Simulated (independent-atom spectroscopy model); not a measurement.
Simulated: specular X-ray reflectivity by Parratt recursion with Névot-Croce roughness and Henke factors; no beam divergence or background; θ is the grazing angle of incidence, not 2θ. Photon energy 6930.3 eV (λ = 1.7890 Å).

Question: A film of Ag lies on Si (density 2.33 g/cm³, roughness 0.85 nm). What thickness, density and surface roughness give this curve?

(θ (°), log₁₀ R): (0.100, -0.02), (0.150, -0.03), (0.200, -0.04), (0.250, -0.06), (0.300, -0.08), (0.350, -0.10), (0.400, -0.14), (0.450, -0.21), (0.500, -0.42), (0.550, -0.89), (0.600, -0.98), (0.650, -1.60), (0.700, -1.43), (0.750, -1.54), (0.800, -2.15), (0.850, -1.99), (0.900, -1.89), (0.950, -2.27), (1.000, -2.64), (1.050, -2.32), (1.100, -2.35), (1.150, -2.78), (1.200, -2.92), (1.250, -2.67), (1.300, -2.75), (1.350, -3.13), (1.400, -3.20), (1.450, -3.00), (1.500, -3.08), (1.550, -3.39), (1.600, -3.46), (1.650, -3.31), (1.700, -3.37), (1.750, -3.61), (1.800, -3.70), (1.850, -3.60), (1.900, -3.64), (1.950, -3.82), (2.000, -3.92), (2.050, -3.86), (2.100, -3.89), (2.150, -4.02), (2.200, -4.12), (2.250, -4.11), (2.300, -4.12), (2.350, -4.22), (2.400, -4.31), (2.450, -4.33), (2.500, -4.35), (2.550, -4.42), (2.600, -4.50), (2.650, -4.54), (2.700, -4.56), (2.750, -4.62), (2.800, -4.69), (2.850, -4.73), (2.900, -4.77), (2.950, -4.81), (3.000, -4.87), (3.050, -4.92)

Answer: The curve was made with thickness 24 nm, density 9.91 g/cm³ and roughness 0.31 nm. In a fit the fringe spacing fixes the thickness, the fringe contrast, and the critical angle where the film's is the higher one, the density, and the decay at high angle the roughness. Three successive clear minima on this grid, from 1.6° to 2°, give λ/(2Δsin θ) ≈ 26 nm without a refraction correction.
